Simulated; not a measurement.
A starting guess for C:

```
CELL_PARAMETERS angstrom
     -2.43850     3.90400     1.61850
      2.43850    -3.90400     1.61850
      2.43850     3.90400    -1.61850
ATOMIC_POSITIONS crystal
  C  0.40789 0.00000 0.90789
  C  0.59211 0.50000 0.59211
  C  0.59211 0.00000 0.09211
  C  0.40789 0.50000 0.40789
  C  0.43561 0.86386 0.57174
  C  0.79212 0.86386 0.92826
  C  0.56439 0.13614 0.42826
  C  0.20788 0.13614 0.07174
```

Problem. What pressure and largest force component does DFT-PBEsol with PAW potentials find here?

Solution. -2.4 GPa and 2.02 eV/Å.

Problem. Cell and atoms are relaxed under the start's symmetry. What changes?

Solution. The volume shrinks by 0.6 % and the energy changes by -22 meV/atom; space group Imma. Structure at the end of this first relaxation, on a coarse k-mesh:
```
CELL_PARAMETERS angstrom
     -2.43736     3.90556     1.60950
      2.43736    -3.90556     1.60950
      2.43736     3.90556    -1.60950
ATOMIC_POSITIONS crystal
  C  0.41151 0.00000 0.91151
  C  0.58849 0.50000 0.58849
  C  0.58849 0.00000 0.08849
  C  0.41151 0.50000 0.41151
  C  0.44877 0.87561 0.57316
  C  0.80245 0.87561 0.92684
  C  0.55123 0.12439 0.42684
  C  0.19755 0.12439 0.07316
```

The start of the workflow was typed in or built on a structure type; neither database checked (COD, Materials Project) lists it. It is not the phase usual at ambient conditions (space group No. 194, 227). Symmetry was held in the PBEsol relaxation; its stability against distortions is not shown here.

Potentials: the later of the program's two PAW sets.
